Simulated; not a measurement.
**Data sheet: CoPtO₂ (DFT)**

CoPtO₂:
```cif
data_Co3O6Pt3
_chemical_formula_sum 'Co3 Pt3 O6'
_space_group_name_H-M_alt 'R-3m :H'
_space_group_IT_number 166
_space_group_name_Hall '-R 3 2"'
_cell_length_a 2.82124
_cell_length_b 2.82124
_cell_length_c 17.80299
_cell_angle_alpha 90.000
_cell_angle_beta 90.000
_cell_angle_gamma 120.000
loop_
_atom_site_label
_atom_site_type_symbol
_atom_site_symmetry_multiplicity
_atom_site_Wyckoff_symbol
_atom_site_fract_x
_atom_site_fract_y
_atom_site_fract_z
_atom_site_occupancy
Co1 Co 3 b 0.00000 0.00000 0.50000 1
Pt1 Pt 3 a 0.00000 0.00000 0.00000 1
O1 O 6 c 0.00000 0.00000 0.11234 1
```
(The calculation used a cell of 4 atoms; values per cell refer to that cell.)

Space group R-3m (No. 166); conventional cell a = b = 2.8212 Å, c = 17.8030 Å, α = β = 90.00°, γ = 120.00°.

Method: r²SCAN in a plane-wave PAW code. The cell and atoms are relaxed at this level. Other levels are named where they apply.

**Cell and energy**

```yaml
volume_per_atom: 10.23 Å³
density: 11.61 g/cm³
Formation energy from the elements (no fitted shifts): -1.06 eV/atom
```

**Electronic structure**

```yaml
electronic_character: metallic (no gap)
Density of states at the Fermi level: 0.09 states/eV per atom (mean over ±0.08 eV)
Gap with spin–orbit coupling: none (metallic)
```

**Mechanics**

```yaml
Bulk modulus (Birch–Murnaghan fit): 256 GPa
Pressure derivative B′: 4.8
```

**Charges**

```yaml
bader_charges: Co +1.47, Pt +0.49, O -0.98 e
```

Symmetry was held in the r²SCAN relaxation. The run is not spin-polarised. No Hubbard U is applied. Without spin polarisation and U, an open-shell compound can come out a false metal. The references are the lowest solids computed at this level, not always the standard phases (solids in place of the gases). Spin–orbit coupling is left out wherever it is not named.

Potentials: the later of the program's two PAW sets.
